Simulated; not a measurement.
A run. Input:

Input:
```yaml
crystal:
  lattice:
    - [0.0, 2.0352823636, 2.0352823636]
    - [2.0352823636, 0.0, 2.0352823636]
    - [2.0352823636, 2.0352823636, 0.0]
  atoms:
    - { symbol: Al, position: [0.0, 0.0, 0.0] }
    - { symbol: N, position: [0.5, 0.5, 0.5] }
kpoints:
  mp_grid: { grid: [12, 12, 12] }
  band_path:
    path:
      - [[0.0, 0.0, 0.0], [0.5, 0.0, 0.5], [0.625, 0.25, 0.625]]  # Γ-X-U
      - [[0.375, 0.375, 0.75], [0.0, 0.0, 0.0], [0.5, 0.5, 0.5], [0.5, 0.25, 0.75], [0.5, 0.0, 0.5]]  # K-Γ-L-W-X
      - [VBM, CBM]
    npoints: 18
basis: { xc_grid: 2 }
hamiltonian:
  xc: pbe
  pseudopotentials: { kind: paw }
scf:
  n_extra_bands: 8
  convergence: { dr2_threshold: 0.0000000001 }
  occupations: { method: fixed }
checkpoint: { write: static.run }
output:
  forces: true
  stress: true
  eigenvalues: true
  cutoff_correction: 700 eV
  dos:
    e_range: [-15.0, 12.0]
    de: 0.05
    nscf_kmesh: { grid: [18, 18, 18] }
    projected: { site_lists: { cell: [Al, N] } }
```

Output (shortened):

```
Pseudopotential: Al, paw, valence charge 3
Pseudopotential: N, paw, valence charge 5
Functional definition: PBE
Crystal: 2 atoms, lattice volume = 16.862 Å³
Basis set: ecut = 420 eV, 331 PW (Γ), exchange–correlation on 40×40×40 points (8 copies of the dense FFT grid, shifted against one another)
Bands: 12, of which v1, the nominal top of the filled ones, is band 4 counted from 1 (3 counted from 0)
Symmetry: 48 space group operations
Space group: Fm-3m (ITA 225), of the structure as read, at distance tolerance 2.6e-5 Å
k-points: 72 of 1728
SCF iter   1: F=—  HF=-923.916600 eV  |F-HF|=—  |Δ(HF+E_count)|=         —  Δρ=1.24e-3  dr2=6.18e-5  ethr=1.77e-3  ⟨swp⟩=4.0  Hψ=4349  notcnv=0  defer=392
preconditioner: auto → none
SCF iter   2: F=—  HF=-923.916701 eV  |F-HF|=—  |Δ(HF+E_count)|=   1.01e-4  Δρ=6.26e-4  dr2=1.57e-5  ethr=7.73e-7  ⟨swp⟩=2.0  Hψ=1815  notcnv=0  defer=421
SCF iter   3: F=—  HF=-923.916754 eV  |F-HF|=—  |Δ(HF+E_count)|=   5.37e-5  Δρ=5.19e-5  dr2=3.31e-7  ethr=1.97e-7  ⟨swp⟩=2.7  Hψ=1064  notcnv=0  defer=385
SCF iter   4: F=—  HF=-923.916754 eV  |F-HF|=—  |Δ(HF+E_count)|=   5.74e-7  Δρ=2.47e-5  dr2=6.83e-8  ethr=4.13e-9  ⟨swp⟩=2.3  Hψ=964  notcnv=0  defer=207
SCF iter   5: F=—  HF=-923.916754 eV  |F-HF|=—  |Δ(HF+E_count)|=   1.44e-8  Δρ=3.76e-6  dr2=6.53e-10  ethr=8.54e-10  ⟨swp⟩=2.2  Hψ=940  notcnv=0  defer=207
SCF iter   6: F=-923.916754 eV  HF=-923.916754 eV  |F-HF|=3.30e-12  |Δ(HF+E_count)|=  7.85e-10  Δρ=5.73e-7  dr2=3.19e-11  ethr=1.25e-12  ⟨swp⟩=8.6  Hψ=4396  notcnv=0
SCF 1 converged in 6 iterations: F = -923.916754 eV  dr2 = 3.19e-11
NSCF: frozen V_eff on 16 k-points
NSCF: frozen V_eff on 16 k-points
NSCF: frozen V_eff on 16 k-points
NSCF: frozen V_eff on 7 k-points
NSCF: frozen V_eff on 5 k-points
NSCF: frozen V_eff on 5 k-points
NSCF: frozen V_eff on 5 k-points
NSCF: frozen V_eff on 5 k-points
NSCF: frozen V_eff on 5 k-points
NSCF: frozen V_eff on 129 k-points
NSCF: frozen V_eff on 195 k-points
SCF converged after 6 iterations
Free energy (F): -923.916754 eV
Harris-Foulkes:  -923.916754 eV  (|F-HF|=3.30e-12)
Internal energy: -923.916754 eV  (E = F + TS)
E sigma→0 (E₀):  -923.916754 eV
Estimated correction to a cutoff of 700 eV: -0.004804 eV
Fermi energy:    10.943467 eV
--- Per-component energies (eV) ---
  E_band       = 37.187953
  E_kinetic    = 162.006846
  E_local      = -171.178999  (includes V_loc(G=0)·N_el)
  E_nonlocal   = 54.097421
  E_hartree    = 62.332115
  E_xc         = -102.919258
  E_vxc        = -109.560606  (∫ρ·V_xc dr)
  E_paw        = -594.708355  (= ΣΔE_a)
  E_vpaw       = -22.841108  (= ΣTr[D̂ρ^β])
  E_aug_tail   = 0.000098  (compensation charges beyond the density's cutoff)
  E_ewald      = -333.546621
  E_smearing   =  0.000000  (= −TS)
  E_closure    =  0.000000  (closes the sum)
  Σ components = -923.916754   (vs F -923.916754, Δ=0.00e0)
  [band-id]    e_kinetic+e_local+e_nonlocal+2·e_hartree+e_vxc+e_vpaw+e_augmentation_tail = 37.187881   (vs E_band 37.187953, Δ=-7.19e-5)
--- Forces (eV/Å), atoms counted from 1 ---
  atom   1  Al     0.00000000     0.00000000     0.00000000
  atom   2  N      0.00000000     0.00000000     0.00000000
  max |Σ_I F_I| component: 0.0 eV/Å
--- Stress (GPa, compression-positive) ---
       -0.001691       0.000000       0.000000
        0.000000      -0.001691       0.000000
        0.000000       0.000000      -0.001691
  P = ⅓ Tr σ = -0.0017 GPa (-0.017 kbar)
--- Band table (eV; the first three rows and the last of 72) ---
  k-point 0: bands = ["-6.4128", "10.9435", "10.9435", "10.9435", "16.3235", "22.9873", "22.9873", "22.9873", "28.1422", "28.4567", "28.4567", "29.5069"]
  k-point 1: bands = ["-6.2730", "10.2083", "10.8598", "10.8598", "16.8027", "22.3025", "23.1996", "23.1996", "27.1698", "27.1698", "28.9480", "29.8945"]
  k-point 2: bands = ["-5.8622", "8.5643", "10.6437", "10.6437", "17.5319", "21.5792", "23.5023", "23.5023", "26.2785", "26.2785", "28.5067", "32.7741"]
  k-point 71: bands = ["-2.1398", "5.3593", "5.3593", "7.0903", "18.8460", "21.5378", "21.5378", "22.9753", "29.9065", "29.9065", "35.4746", "38.3910"]
```

Cost: very roughly 2.6 core-seconds on shared cores.

This is a known high-pressure phase of the composition, computed here at zero pressure and temperature. Symmetry was held in the PBE relaxation; whether a distortion lowers the energy is not shown.

Potentials: the later of the program's two PAW sets.

The program is a plane-wave DFT code.
